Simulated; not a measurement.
hypothetical Ta₂N (anti-CdI2 type)

```
CELL_PARAMETERS angstrom
      3.06666     0.00000     0.00000
     -1.53333     2.65580     0.00000
      0.00000     0.00000     4.88450
ATOMIC_POSITIONS crystal
  N  0.00000 0.00000 0.00000
  Ta 0.33333 0.66667 0.25706
  Ta 0.66667 0.33333 0.74294
```

The slice is a (1 -1 0 0) plane (indices of the conventional cell) through the point (0.000, 0.000, 0.000) (fractional), spanned by u = [110] and v = [001] in vectors of this cell: u (3.07 Å) and v (4.88 Å, at 90° to u). It covers one period; positions are fractions (u, v).

Method: r2SCAN+rVV10 (plane waves to 500 eV, PAW, scalar-relativistic). k mesh 17×17×10. Near the nuclei the fields are pseudised (PAW); where an atom keeps semicore shells as valence, they peak there. Spin-orbit coupling is left out, though Ta is heavy. Ta2N is run without spin polarisation. Ta2N was placed on the CdI2 prototype; in this space group it isn't among the measured cells at hand, so it is a hypothetical phase, unless it forms under other conditions. Ta2N was relaxed with its symmetry unable to fall.

Three fields on this plane, each scaled to ten steps between its own extremes (0 low, 9 high; the total valence density on a logarithmic scale, the potential cut 8 eV below its top; x marks points blanked near nuclei; v = 0 in the bottom row):

Map A
```
|xxxxx532235xxxx|
|xxxx74322347xxx|
|xxxx64444446xxx|
|xx755567765557x|
|554446899864445|
|2222469xx964222|
|111236899863211|
|000135788753100|
|000123555532100|
|000112344321100|
|000112233221100|
|000112222221100|
|000112233221100|
|000112344321100|
|000123555532100|
|000135788753100|
|111236899863211|
|2222469xx964222|
|554446899864445|
|xx755567765557x|
|xxxx64444446xxx|
|xxxx74322347xxx|
|xxxxx532235xxxx|
|xxxxx531135xxxx|
```

Map B
```
|xxxxx620026xxxx|
|xxxx93000039xxx|
|xxxx40000004xxx|
|xx951012210159x|
|875100344300157|
|4320014xx410023|
|221001355310012|
|332101233210123|
|443211111111234|
|555432111123455|
|666654333345666|
|777765544556777|
|666654333345666|
|555432111123455|
|443211111111234|
|332101233210123|
|221001355310012|
|4320014xx410023|
|875100344300157|
|xx951012210159x|
|xxxx40000004xxx|
|xxxx93000039xxx|
|xxxxx620026xxxx|
|xxxxx731137xxxx|
```

Map C
```
|xxxxx211112xxxx|
|xxxx00000000xxx|
|xxxx00000000xxx|
|xx100000000001x|
|432000000000023|
|5430000xx000034|
|553000000000035|
|664200000000246|
|776410000001467|
|887631000013678|
|998754211245789|
|999765333356799|
|998754211245789|
|887631000013678|
|776410000001467|
|664200000000246|
|553000000000035|
|5430000xx000034|
|432000000000023|
|xx100000000001x|
|xxxx00000000xxx|
|xxxx00000000xxx|
|xxxxx211112xxxx|
|xxxxx222222xxxx|
```

**Question.** Assign the maps to these fields: electron localisation function (ELF); valence electron density; electrostatic potential energy of an electron, from the cell's mean.

**Answer.** A is the valence electron density; B is the electron localisation function (ELF); C is the electrostatic potential energy of an electron, from the cell's mean.
